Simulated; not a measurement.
**Calculated with an electronic-structure code: CaGaSiH, relaxation**

The command:

```bash
dft run input.yaml --threads 2 --pin off --max-ram 3584MiB --backend cpu --events-out ev --progress --plain --runs-dir out
```

input.yaml:

```yaml
crystal:
  lattice:
    - [4.071267, 0.0, 0.0]
    - [-2.035633, 3.525824, 0.0]
    - [0.0, 0.0, 4.739711]
  atoms:
    - { symbol: H, position: [0.6667, 0.3333, 0.925] }
    - { symbol: Si, position: [0.3333, 0.6667, 0.4337] }
    - { symbol: Ga, position: [0.6667, 0.3333, 0.5568] }
    - { symbol: Ca, position: [0.0, 0.0, 0.0] }
  symmetry: { tolerance: 0.0003 }
kpoints:
  mp_grid: { grid: [8, 8, 6], shift: [0, 0, 0] }
magnetization:
  spin_polarized: false
scf:
  occupations: { method: fermi_dirac }
  lower_state_search: "off"
hamiltonian:
  pseudopotentials: { kind: paw }
  xc: pbe
basis:
  ecutwfc: 420
  fft_grid_basis: typed
relax:
  max_steps: 60
  f_tol: 0.03
output:
  forces: true
  stress: true
  eigenvalues: true
  bader: true
  populations: true
  elf: true
  write_potential: true
  volumetric_format: npy
  dos:
    e_range: [-12, 8]
    de: 0.05
    projected: { site_lists: { Ca: [Ca], Ga: [Ga], H: [H], Si: [Si] } }
  write_density: true
checkpoint:
  read: saved_state
```

Origin of the cell: a database entry, scaled a little.

The smearing width isn't typed, so it takes its default of 0.1 eV.

The saved state is a converged single point of the same cell.

Steps:

```tsv
step	ΔF (meV/atom)	max force component (eV/Å)	SCF iterations	step was
1	0.0	0.067	6	accepted
2	-0.1	0.030	5	accepted
3	-0.1	0.013	5	accepted
```

Step 1, with forces in eV/Å:

```xyz
4
Lattice="4.071 0.000 0.000 -2.036 3.526 0.000 0.000 0.000 4.740" Properties=species:S:1:pos:R:3:forces:R:3 pbc="T T T" step=1
H     2.036    1.175    4.384    0.000    0.000    0.067
Si    0.000    2.351    2.056    0.000    0.000   -0.015
Ga    2.036    1.175    2.639    0.000    0.000   -0.047
Ca    0.000    0.000    0.000    0.000    0.000   -0.005
```

Step 2, with forces in eV/Å:

```xyz
4
Lattice="4.071 0.000 0.000 -2.036 3.526 0.000 0.000 0.000 4.740" Properties=species:S:1:pos:R:3:forces:R:3 pbc="T T T" step=2
H     2.036    1.175    4.393    0.000    0.000    0.020
Si    0.000    2.351    2.052    0.000    0.000    0.008
Ga    2.036    1.175    2.639    0.000    0.000   -0.030
Ca    0.000    0.000   -0.004    0.000    0.000    0.002
```

Step 3, with forces in eV/Å:

```xyz
4
Lattice="4.071 0.000 0.000 -2.036 3.526 0.000 0.000 0.000 4.740" Properties=species:S:1:pos:R:3:forces:R:3 pbc="T T T" step=3
H     2.036    1.175    4.394    0.000    0.000    0.001
Si    0.000    2.351    2.051    0.000    0.000    0.013
Ga    2.036    1.175    2.636    0.000    0.000   -0.004
Ca    0.000    0.000   -0.002    0.000    0.000   -0.009
```

- Free energy lowered by: 0.1 meV/atom
- Final pressure: 0.97 GPa
- Relaxation steps listed: 3
- Gap on the mesh: 0.25 eV

Caveats: the SCF threshold is looser than advised for a stress; the relaxation held the start's symmetry, so the end may be a saddle point.

The run took 25 s on 2 threads of Arm Neoverse V2, on a shared host, peak memory 0.41 GiB, from a saved density.
